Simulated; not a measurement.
Ba2MgMoO6 in space group Fm-3m (No. 225; Ba on 8c, Mg on 4b, Mo on 4a, O on 24e) at seven volumes, DFT-r²SCAN with PAW potentials, atoms relaxed at each in a fixed cubic cell. One row is withheld.

```
V (Å³/atom)  P (GPa)  gap on the k-mesh (eV)
-----------  -------  ----------------------
12.082         15.87                    2.62
12.480          9.64                    2.57
12.878             ?                       ?
13.277          0.01                    2.50
13.675         -3.69                    2.46
14.073         -6.79                    2.44
14.472         -9.38                    2.41
```

Problem. Fit the shown pressures and predict the withheld one.

Solution. P = (3/2)B₀(x^(7/2) − x^(5/2))[1 + (3/4)(B′ − 4)(x − 1)] with x = (V₀/V)^(2/3). Least squares on the six rows gives V₀ = 13.277 Å³/atom, B₀ = 134 GPa, B′ = 4.81. At V = 12.878, x = 1.0206 and P = 4.40 GPa. The run itself gave 4.40 GPa.

Problem. Do the same for the gap.

Solution. A parabola in y = ln(V/V₀) gives E_g = 2.50 + (-1.1)y + (2)y² eV; at y = -0.0305 that is 2.53 eV. The run gave 2.53 eV.

The workflow started from a Materials Project entry (that database holds measured and hypothetical structures alike); the Crystallography Open Database copy checked does not list it. Its standing as an ambient phase is unchecked. The r²SCAN relaxation kept the symmetry of its start; whether a distortion lowers the energy is not shown. No spin polarisation was allowed. No Hubbard U is applied. Scalar-relativistic: spin–orbit coupling is off unless named, which matters more the heavier the elements.

Potentials: the later of the program's two PAW sets.
